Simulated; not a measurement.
ZrCl$_{2}$:
```
ZrCl2
1.0
    1.69824     0.98048     6.56532
   -1.69824     0.98048     6.56532
    0.00000    -1.96096     6.56532
Zr Cl
1 2
Direct
  0.99993   0.99993   0.99993
  0.57975   0.57975   0.57975
  0.75343   0.75343   0.75343
```

Relaxed with r²SCAN+D4. Special points in fractions of this cell's reciprocal vectors: Γ (0.000, 0.000, 0.000); T (0.500, 0.500, 0.500); H2 (0.818, 0.182, 0.500); H0 (0.500, -0.182, 0.182); L (0.500, 0.000, 0.000); S0 (0.341, -0.341, 0.000); S2 (0.659, 0.000, 0.341); F (0.500, 0.000, 0.500).

Q: List the band energies nearest the valence-band maximum at these points for r²SCAN+D4 in a plane-wave PAW code.

A: In eV from the valence-band maximum; about four levels below and three above (degenerate sets whole), none deeper than 8.9 eV; points with the same levels are listed once.

```json
[
 {"k": "Γ", "below": "-4.75 -4.56 -4.56 -0.69", "above": "1.38 1.38 2.34 2.34"},
 {"k": "T", "below": "-4.81 -4.81 -4.51 -4.51 -0.25", "above": "1.33 1.33 2.37 2.37"},
 {"k": "H2", "below": "-6.18 -5.90 -5.42 -0.02", "above": "2.26 2.65 3.22"},
 {"k": "L", "below": "-5.57 -5.21 -4.76 -1.08", "above": "2.80 3.15 3.31"},
 {"k": "S0", "below": "-6.20 -5.86 -5.44 0.00", "above": "2.26 2.64 3.19"},
 {"k": "F", "below": "-5.52 -5.46 -4.90 -1.07", "above": "2.58 3.21 3.51"}
]
```

Space group R3m. The first step of the workflow began from a Materials Project structure, measured or hypothetical; the Crystallography Open Database files this formula in space group No. 160, but the cells were not matched. Its standing as an ambient phase is unchecked. The cell was relaxed with r²SCAN+D4 under the symmetry of its start; its stability against distortions is not shown here. No spin polarisation was allowed. Spin–orbit coupling is left out wherever it is not named.

Potentials: the later of the program's two PAW sets.
